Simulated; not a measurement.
AlCr2C:
```cif
data_C2Al2Cr4
_chemical_formula_sum 'Al2 Cr4 C2'
_space_group_name_H-M_alt 'P 1'
_space_group_IT_number 1
_cell_length_a 2.81245
_cell_length_b 2.81245
_cell_length_c 12.59458
_cell_angle_alpha 90.000
_cell_angle_beta 90.000
_cell_angle_gamma 120.000
loop_
_space_group_symop_operation_xyz
  'x, y, z'
loop_
_atom_site_label
_atom_site_type_symbol
_atom_site_fract_x
_atom_site_fract_y
_atom_site_fract_z
_atom_site_occupancy
Al1 Al 0.66667 0.33333 0.25000 1
Al2 Al 0.33333 0.66667 0.75000 1
Cr1 Cr 0.33333 0.66667 0.41570 1
Cr2 Cr 0.66667 0.33333 0.58430 1
Cr3 Cr 0.66667 0.33333 0.91570 1
Cr4 Cr 0.33333 0.66667 0.08430 1
C1 C 0.00000 0.00000 0.50000 1
C2 C 0.00000 0.00000 0.00000 1
```

Relaxed with PBEsol.

Decompose the optical modes at the zone centre into irreducible representations, and say which are infrared and Raman allowed.

Point group 6/mmm: Γ_opt = A1g + 2A2u + 2B1g + 2B2u + E1g + 2E1u + 2E2g + 2E2u. Infrared: A2u, E1u. Raman: A1g, E1g, E2g.

Assign frequencies (DFPT, PBEsol in a plane-wave PAW code).

E2u 100, E2g 163, B2u 168, E1u 191, B1g 269, E1g 270, E2g 276, A2u 350, A1g 364, B1g 389, E1u 696, B2u 697, A2u 697, E2u 698 cm⁻¹.

Subscripts of B labels follow the axes of the standard setting.

Space group P6_3/mmc. The PBEsol relaxation kept the symmetry of its start; of distortions, only those at the zone centre were tested. No spin polarisation was allowed. As this level gives no gap, phonon frequencies hold no LO–TO term and depend on the k-mesh and smearing (Fermi–Dirac, 0.1 eV here).

Potentials: the later of the program's two PAW sets.
